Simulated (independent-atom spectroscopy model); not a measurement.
Angle-resolved photoemission from 1.4 nm Nb₂O₅ on SrTiO₃

Simulated: angle-resolved photoelectron peak ratio of a uniform film on a substrate, with effective attenuation lengths from TPP-2M inelastic mean free paths (nominal band gaps) corrected for elastic scattering by the single-scattering albedo, Dirac-Hartree-Slater cross sections, magic-angle geometry in the dipole approximation. Angles are from the surface normal. Film Nb₂O₅ (4.24 g/cm³) on SrTiO₃ (5.12 g/cm³), photon energy 5414.7 eV, peaks Nb 2p3/2 (film) and Ti 1s (substrate).

Attenuation lengths: 4.62 nm for the film peak in the film, 0.938 nm for the substrate peak in the film and 0.856 nm in the substrate.

The ratio is R = R∞·[1 − exp(−d/(L_f cos θ))]/exp(−d/(L_s cos θ)), with L_f and L_s the first two lengths and R∞ = 3.852 the ratio of the bulk signals, which holds the third.

| emission angle (°) | film/substrate ratio |
| --- | --- |
| 0 | 4.48 |
| 10 | 4.65 |
| 20 | 5.20 |
| 30 | 6.38 |
| 40 | 8.84 |
| 45 | 11.1 |
| 50 | 14.8 |
| 55 | 21.4 |
